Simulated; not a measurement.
Input:

Input:
```yaml
crystal:
  lattice:
    - [3.3251697803, 4.3165513893, 0.0]
    - [-3.3251697803, 4.3165513893, 0.0]
    - [-1.046251209, 0.0, 4.5935779414]
  atoms:
    - { symbol: In, position: [0.692304682, 0.692304682, 0.0] }
    - { symbol: In, position: [0.307695318, 0.307695318, 0.0] }
    - { symbol: Si, position: [0.2200965449, 0.7799034551, 0.4102363735] }
    - { symbol: Si, position: [0.7799034551, 0.2200965449, 0.5897636265] }
    - { symbol: O, position: [0.6093793555, 0.0790816135, 0.7813965157] }
    - { symbol: O, position: [0.3906206445, 0.9209183865, 0.2186034843] }
    - { symbol: O, position: [0.0790816135, 0.6093793555, 0.2186034843] }
    - { symbol: O, position: [0.9209183865, 0.3906206445, 0.7813965157] }
    - { symbol: O, position: [0.0, 0.0, 0.5] }
    - { symbol: O, position: [0.6102646065, 0.3897353935, 0.2827812402] }
    - { symbol: O, position: [0.3897353935, 0.6102646065, 0.7172187598] }
kpoints:
  mp_grid: { grid: [6, 6, 6] }
hamiltonian:
  xc: r2scan
  pseudopotentials: { kind: paw }
scf:
  occupations: { method: gaussian, width: 0.01 }
relax:
  f_tol: 0.01
  max_steps: 60
  cell: { stress_tol: 0.03 }
output: { eigenvalues: true }
```

Output (shortened):

```
Pseudopotential: In, paw, valence charge 13
Pseudopotential: Si, paw, valence charge 4
Pseudopotential: O, paw, valence charge 6
Functional definition: r2SCAN
Crystal: 11 atoms, lattice volume = 131.866 Å³
Basis set: ecut = 500 eV, 3341 PW (Γ), exchange–correlation on 160×160×144 points (64 copies of the dense FFT grid, shifted against one another)
Bands: 49, of which v1, the nominal top of the filled ones, is band 38 counted from 1 (37 counted from 0)
Symmetry: 4 space group operations
Space group: C2/m (ITA 12), of the structure as read, at distance tolerance 5.1e-5 Å
k-points: 68 of 216
SCF iter   1: F=—  HF=-16491.022406 eV  |F-HF|=—  |Δ(HF+E_count)|=         —  Δρ=1.02e-2  dr2=1.10e-1  dr2_τ=7.08e-1  ethr=1.77e-3  ⟨swp⟩=6.8  Hψ=15240  notcnv=0  defer=39
preconditioner: auto → Resta (q_TF=auto, 2.489 Å⁻¹)
SCF iter   2: F=—  HF=-16491.272954 eV  |F-HF|=—  |Δ(HF+E_count)|=   2.51e-1  Δρ=5.84e-3  dr2=2.61e-2  dr2_τ=2.19e-3  ethr=1.44e-4  ⟨swp⟩=3.0  Hψ=7192  notcnv=0  defer=355
SCF iter   3: F=—  HF=-16491.270602 eV  |F-HF|=—  |Δ(HF+E_count)|=   2.35e-3  Δρ=9.85e-4  dr2=1.05e-3  dr2_τ=1.89e-4  ethr=3.43e-5  ⟨swp⟩=2.0  Hψ=4798  notcnv=0  defer=355
SCF iter   4: F=—  HF=-16491.270597 eV  |F-HF|=—  |Δ(HF+E_count)|=   4.61e-6  Δρ=3.04e-4  dr2=7.92e-5  dr2_τ=1.45e-5  ethr=1.38e-6  ⟨swp⟩=2.0  Hψ=5726  notcnv=0  defer=355
SCF iter   5: F=—  HF=-16491.270598 eV  |F-HF|=—  |Δ(HF+E_count)|=   8.63e-7  Δρ=1.06e-4  dr2=1.24e-5  dr2_τ=1.80e-6  ethr=1.04e-7  ⟨swp⟩=2.0  Hψ=5561  notcnv=0  defer=355
SCF iter   6: F=—  HF=-16491.270599 eV  |F-HF|=—  |Δ(HF+E_count)|=   1.11e-6  Δρ=2.70e-5  dr2=9.38e-7  dr2_τ=8.70e-8  ethr=1.64e-8  ⟨swp⟩=2.0  Hψ=4881  notcnv=0  defer=355
SCF iter   7: F=—  HF=-16491.270599 eV  |F-HF|=—  |Δ(HF+E_count)|=   1.51e-7  Δρ=1.15e-5  dr2=1.58e-7  dr2_τ=1.79e-8  ethr=1.32e-10  ⟨swp⟩=12.5  Hψ=17862  notcnv=0
SCF iter   8: F=-16491.270599 eV  HF=-16491.270599 eV  |F-HF|=3.90e-9  |Δ(HF+E_count)|=   5.25e-9  Δρ=3.32e-6  dr2=1.58e-8  dr2_τ=9.86e-10  ethr=1.32e-10  ⟨swp⟩=4.0  Hψ=10281  notcnv=0
SCF 1 converged in 8 iterations: F = -16491.270599 eV  dr2 = 1.58e-8
relax step   1: F+E_penalty+E_count = -16491.27059937 eV  Δ(F+E_penalty+E_count) = +0.000e0 eV  max|allowed force component| = 1.366e-2 eV/Å  Δτ_max = 0.0000 Å  P = -0.002 GPa  Ω = 131.866 Å³  (8 SCF iters, dr2 threshold 1.00e-7 eV, accepted)
Crystal: 11 atoms, lattice volume = 131.878 Å³
iter 1 solved again at ethr=9.26e-9 eV; its pass at ethr=3.10e-3 eV (dr2=7.04e-6 eV) is discarded
SCF iter   1: F=—  HF=-16491.270600 eV  |F-HF|=—  |Δ(HF+E_count)|=         —  Δρ=9.78e-5  dr2=6.80e-6  dr2_τ=5.69e-5  ethr=9.26e-9  ⟨swp⟩=2.5  Hψ=12636  notcnv=0
preconditioner: auto → Resta (q_TF=auto, 2.489 Å⁻¹)
SCF iter   2: F=—  HF=-16491.270603 eV  |F-HF|=—  |Δ(HF+E_count)|=   2.18e-6  Δρ=4.60e-5  dr2=1.49e-6  dr2_τ=1.25e-7  ethr=8.95e-9  ⟨swp⟩=2.0  Hψ=5503  notcnv=0
SCF iter   3: F=—  HF=-16491.270603 eV  |F-HF|=—  |Δ(HF+E_count)|=   6.74e-8  Δρ=1.28e-5  dr2=1.30e-7  dr2_τ=3.01e-8  ethr=1.97e-9  ⟨swp⟩=2.7  Hψ=5654  notcnv=0
SCF iter   4: F=—  HF=-16491.270603 eV  |F-HF|=—  |Δ(HF+E_count)|=   2.97e-8  Δρ=4.84e-6  dr2=2.28e-8  dr2_τ=4.69e-9  ethr=1.71e-10  ⟨swp⟩=2.0  Hψ=5835  notcnv=0
SCF iter   5: F=-16491.270603 eV  HF=-16491.270603 eV  |F-HF|=6.15e-10  |Δ(HF+E_count)|=   1.57e-9  Δρ=1.45e-6  dr2=1.96e-9  dr2_τ=1.84e-10  ethr=1.53e-11  ⟨swp⟩=6.2  Hψ=12244  notcnv=0
SCF 2 converged in 5 iterations: F = -16491.270603 eV  dr2 = 1.96e-9
relax step   2: F+E_penalty+E_count = -16491.27060257 eV  Δ(F+E_penalty+E_count) = -3.199e-6 eV  max|allowed force component| = 8.474e-3 eV/Å  Δτ_max = 0.0007 Å  P = -0.011 GPa  Ω = 131.878 Å³  energy of the carried Pulay correction = -5.908e-6 eV  (5 SCF …
Crystal: 11 atoms, lattice volume = 131.878 Å³
iter 1 solved again at ethr=2.60e-7 eV; its pass at ethr=3.10e-3 eV (dr2=1.98e-4 eV) is discarded
SCF iter   1: F=—  HF=-16491.270606 eV  |F-HF|=—  |Δ(HF+E_count)|=         —  Δρ=1.67e-6  dr2=2.39e-9  dr2_τ=3.04e-10  ethr=2.60e-7  ⟨swp⟩=4.4  Hψ=25612  notcnv=0
preconditioner: auto → Resta (q_TF=auto, 2.489 Å⁻¹)
SCF iter   2: F=—  HF=-16491.270606 eV  |F-HF|=—  |Δ(HF+E_count)|=   7.82e-7  Δρ=9.43e-7  dr2=7.81e-10  dr2_τ=9.52e-11  ethr=3.14e-12  ⟨swp⟩=3.1  Hψ=7962  notcnv=0
SCF iter   3: F=—  HF=-16491.270606 eV  |F-HF|=—  |Δ(HF+E_count)|=  4.29e-10  Δρ=4.83e-7  dr2=2.51e-10  dr2_τ=4.58e-11  ethr=1.03e-12  ⟨swp⟩=2.0  Hψ=5428  notcnv=0
SCF iter   4: F=-16491.270606 eV  HF=-16491.270606 eV  |F-HF|=1.82e-11  |Δ(HF+E_count)|=  1.46e-11  Δρ=1.41e-7  dr2=2.49e-11  dr2_τ=4.30e-12  ethr=1.00e-12  ⟨swp⟩=3.2  Hψ=12282  notcnv=0
SCF 3 converged in 4 iterations: F = -16491.270606 eV  dr2 = 2.49e-11
relax step   3: F+E_penalty+E_count = -16491.27060646 eV  Δ(F+E_penalty+E_count) = -3.893e-6 eV  max|allowed force component| = 8.483e-3 eV/Å  Δτ_max = 0.0000 Å  P = -0.011 GPa  Ω = 131.878 Å³  stress off target by 1.66e-2 GPa  SCF on the basis re-selected at …
basis re-selected at this cell: Δ(F+E_penalty+E_count) = -3.893e-6 eV, ΔP =  0.000 GPa vs the last step
the relaxation is at rest under the 4 symmetry operations that the run kept from its start: a minimum is not shown …
SCF converged after 4 iterations
Stability not checked: this state was not tested for a lower state beside it, because too few of the mixer's solves of this state at the end of the SCF gave a …
Free energy (F): -16491.270606 eV
Harris-Foulkes:  -16491.270606 eV  (|F-HF|=1.82e-11)
Internal energy: -16491.270606 eV  (E = F + TS)
E sigma→0 (E₀):  -16491.270606 eV
Fermi energy:    7.766793 eV
--- Per-component energies (eV) ---
  E_band       = -169.124705
  E_kinetic    = 1832.273897
  E_local      = -5104.071821  (includes V_loc(G=0)·N_el)
  E_nonlocal   = 1124.920204
  E_hartree    = 1942.310656
  E_xc         = -1018.694384
  E_vxc        = -1054.124356  (∫ρ·V_xc dr)
  E_paw        = -10548.784426  (= ΣΔE_a)
  E_vpaw       = -919.561395  (= ΣTr[D̂ρ^β])
  E_aug_tail   = 0.007296  (compensation charges beyond the density's cutoff)
  E_vtau       = 66.809893  (kinetic-family band-sum trace: ∫τ·v_τ [+ j·A + Jᵃ·Aᵃ] dr)
  E_ewald      = -4720.786668
  E_core_change = 1.554639  (= ΣΔE_core)
  E_smearing   =  0.000000  (= −TS)
  E_closure    = 0.000000  (closes the sum)
  Σ components = -16491.270606   (vs F -16491.270606, Δ=0.00e0)
  [band-id]    e_kinetic+e_local+e_nonlocal+2·e_hartree+e_vxc+e_vpaw+e_augmentation_tail+e_vtau = -169.124969   (vs E_band -169.124705, Δ=-2.65e-4)
--- Forces (eV/Å), atoms counted from 1 ---
  atom   1  In     0.00000000    -0.00084949     0.00000000
  atom   2  In     0.00000000     0.00084949     0.00000000
  atom   3  Si     0.00391346     0.00000000    -0.00848299
  atom   4  Si    -0.00391346     0.00000000     0.00848299
  atom   5  O     -0.00113477     0.00556356    -0.00495242
  atom   6  O      0.00113477    -0.00556356     0.00495242
  atom   7  O      0.00113477     0.00556356     0.00495242
  atom   8  O     -0.00113477    -0.00556356    -0.00495242
  atom   9  O      0.00000000     0.00000000     0.00000000
  atom  10  O     -0.00000273     0.00000000    -0.00246366
  atom  11  O      0.00000273     0.00000000     0.00246366
  max |Σ_I F_I| component: 3.47e-18 eV/Å
--- Stress (GPa, compression-positive) ---
       -0.004039       0.000000      -0.002202
        0.000000      -0.012530       0.000000
       -0.002206       0.000000      -0.016263
  P = ⅓ Tr σ = -0.0109 GPa (-0.109 kbar)
--- Band table (eV; the first three rows and the last of 68) ---
  k-point 0: bands = ["-14.0414", "-12.7218", "-12.5451", "-12.1403", "-12.0190", "-11.9543", "-11.9116", "-6.6154", "-6.4810", "-6.4751", "-6.4668", "-6.4339", "-6.4233", "-6.3828", "-6.3320", "-6.2985", "-6.1620", "-1.4440", "-0.8942", "0.6346", "1.4935", …
  k-point 1: bands = ["-13.9874", "-12.7311", "-12.5328", "-12.1267", "-12.0741", "-11.9896", "-11.9270", "-6.6108", "-6.5135", "-6.4749", "-6.4728", "-6.4279", "-6.4237", "-6.3786", "-6.3302", "-6.2273", "-6.1560", "-1.5227", "-0.6460", "0.7027", "1.1159", …
  k-point 2: bands = ["-13.8619", "-12.7768", "-12.4860", "-12.2208", "-12.0902", "-12.0349", "-11.9673", "-6.6267", "-6.5249", "-6.4686", "-6.4645", "-6.4370", "-6.4191", "-6.3740", "-6.3271", "-6.1433", "-6.1179", "-1.6592", "-0.0343", "0.7360", "0.8118", …
  k-point 67: bands = ["-13.7793", "-12.8598", "-12.4221", "-12.1946", "-12.1892", "-11.9982", "-11.9489", "-6.5912", "-6.5785", "-6.5624", "-6.5491", "-6.4633", "-6.3781", "-6.3292", "-6.2793", "-6.2651", "-6.2227", "-1.5170", "-0.1682", "0.3145", "0.4446", …
--- Relaxed structure (2 steps of the walk, 2 accepted, 1 SCFs on fresh bases) ---
  F+E_penalty+E_count = -16491.27060646 eV   max|allowed force component| = 8.483e-3 eV/Å   (the final SCF, on the basis selected at the relaxed cell)
  cell:  # Å, volume = 131.8778 Å³
    - [3.3255281418814175, 4.316408589151984, 0.0003579826857532593]
    - [-3.3255281418814175, 4.316408589151984, -0.0003579826857532593]
    - [-1.0458694284550236, 0.0, 4.593544957964425]
  atoms:
    - { symbol: In, position: [0.6922602460992753, 0.6922602460992753, 0.0] }
    - { symbol: In, position: [0.30773975390072456, 0.30773975390072456, 0.0] }
    - { symbol: Si, position: [0.22006290302623113, 0.7799370969737688, 0.4101509574617395] }
    - { symbol: Si, position: [0.7799370969737688, 0.2200629030262311, 0.5898490425382604] }
    - { symbol: O, position: [0.6093919092008757, 0.07904866172997395, 0.7814359897994709] }
    - { symbol: O, position: [0.39060809079912423, 0.9209513382700262, 0.21856401020052899] }
    - { symbol: O, position: [0.07904866172997391, 0.6093919092008758, 0.21856401020052899] }
    - { symbol: O, position: [0.9209513382700261, 0.39060809079912423, 0.7814359897994709] }
    - { symbol: O, position: [0.0, 0.0, 0.5] }
    - { symbol: O, position: [0.6103574306584284, 0.38964256934157154, 0.28288198452325314] }
    - { symbol: O, position: [0.3896425693415716, 0.6103574306584283, 0.717118015476747] }
```

Cost: very roughly 4 core-minutes on shared cores.

The first step of the workflow began from a Materials Project structure, measured or hypothetical; the Crystallography Open Database files this formula in space group No. 12, but the cells were not matched. Its standing as an ambient phase is unchecked. The cell was relaxed with r²SCAN under the symmetry of its start; whether a distortion lowers the energy is not shown. Spin–orbit coupling is left out wherever it is not named.

Potentials: the later of the program's two PAW sets.

The program is a plane-wave DFT code.
